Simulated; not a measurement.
## Sr2MgAl3 — field gradients at the nuclei

The cell is a refined structure from the COD, its atoms then relaxed with PBE in this cell.

```cif
data_Sr2MgAl3
_symmetry_space_group_name_H-M 'P6_3/mmc'
_symmetry_Int_Tables_number 194
_cell_length_a 6.3699
_cell_length_b 6.3699
_cell_length_c 10.1400
_cell_angle_alpha 90.000
_cell_angle_beta 90.000
_cell_angle_gamma 120.000
loop_
_atom_site_label
_atom_site_type_symbol
_atom_site_symmetry_multiplicity
_atom_site_Wyckoff_symbol
_atom_site_fract_x
_atom_site_fract_y
_atom_site_fract_z
Sr Sr 4 f 0.3333 0.6667 0.0670
Mg Mg 2 a 0.0000 0.0000 0.0000
Al Al 6 h 0.8247 0.6493 0.2500
```

One atom of each set is listed.

Method: Kohn–Sham DFT, r2SCAN, plane waves and PAW, scalar-relativistic, 500 eV cutoff, Γ-centred 6×6×4 k-points, Fermi–Dirac smearing 0.05 eV.

Conventions: |V_zz| ≥ |V_yy| ≥ |V_xx|, η = (V_xx − V_yy)/V_zz, C_Q = eQV_zz/h.

⁸⁷Sr: I = 9/2, Q = 305.0 mb; 25Mg: I = 5/2, Q = 199.4 mb; ²⁷Al: I = 5/2, Q = 146.6 mb. Quadrupole moments are those of Pyykkö's year-2017 table.

| site | atoms | first shell | V_xx, V_yy, V_zz (10²¹ V/m²) | η | C_Q (MHz) |
| --- | --- | --- | --- | --- | --- |
| Sr | 4 | 9 Al at 3.66–3.69 Å, 4 Sr at 3.71–3.92 Å, 3 Mg at 3.74 Å | -0.67, -0.67, 1.35 | 0.00 | 9.92 |
| Mg | 2 | 6 Al at 3.19 Å, 6 Sr at 3.74 Å | -0.011, -0.011, 0.022 | 0.00 | 0.104 |
| Al | 6 | 4 Al at 3.02–3.35 Å, 2 Mg at 3.19 Å, 6 Sr at 3.66–3.69 Å | -0.29, -0.99, 1.28 | 0.55 | 4.54 |

An axis of threefold or higher order runs through Sr and Mg, so V_zz lies along it and η is zero.

At this cell the r2SCAN pressure is -5 GPa, so with r2SCAN the cell would shrink if it were relaxed. The entry's cell may itself be off. With no gap above 0.1 eV, as in a metal, the gradients can converge slowly in k. Without spin–orbit coupling (the program notes it for Sr) the gradients can shift by some per cent, and by up to a factor of two, as the program warns. With these PAW files V_zz is typically within 2 to 3 % of all-electron values, but misses above 10 % occur on Al.

The run behind this (12 atoms in its input) took 31 s (wall time) on one thread of Intel Xeon 6975P-C (Granite Rapids). Command: `dft run input.yaml --threads 1 --pin off --max-ram 2560MiB --backend cpu --events-out ev --progress --plain --runs-dir out`. The host was shared with other jobs. The program was a development build.
